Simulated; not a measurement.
**Cd$_{2}$C: frozen-core PAW against all-electron methods**

```
C Cd
1.0
     0.00000    2.94365    2.94365
     2.94365    0.00000    2.94365
     2.94365    2.94365    0.00000
C Cd
1 2
Cartesian
  0.0000 0.0000 0.0000
  1.4718 1.4718 1.4718
  4.4155 4.4155 4.4155
```

Atoms are numbered in the order listed.

The structure comes from a relaxation in the same program, started in the fluorite type, and has space group Fm-3m. Whether it is a known phase or the ground state wasn't checked.

Methods: DFT, PBE, PAW with the program's default frozen-core files, scalar-relativistic; DFT, PBE, all-electron PAW with datasets made for the crystal, scalar-relativistic; DFT, PBE, all-electron LAPW, scalar-relativistic.

For PAW: a Γ-centred 10×10×10 k mesh, Fermi–Dirac smearing of 0.03 eV, cutoff 420 eV, no spin polarisation. The crystal-made all-electron datasets (AE datasets) take a cutoff of 260 eV at this cell. LAPW targets a basis error of 0.5 meV/atom. The runs share mesh, smearing and spin set-up. Plane-wave (PAW) pressures include the program's estimate of the Pulay term.

Stress and pressure are positive in compression.

Levels count from the Fermi level.

```csv
quantity,PAW,AE datasets,LAPW
pressure (GPa),0.00,0.01,0.00
highest filled level at K (eV),-1.976,-1.976,-1.976
lowest empty level at K (eV),1.356,1.357,1.357
highest filled level at X (eV),-2.585,-2.585,-2.585
lowest empty level at X (eV),0.905,0.906,0.906
highest filled level at U (eV),-1.976,-1.976,-1.976
lowest empty level at U (eV),1.356,1.357,1.357
```

Timing: 3 timed runs behind this (inputs of 3 atoms) took 15 to 28 s of wall time each, on one thread (processor not recorded). The program was a development build.
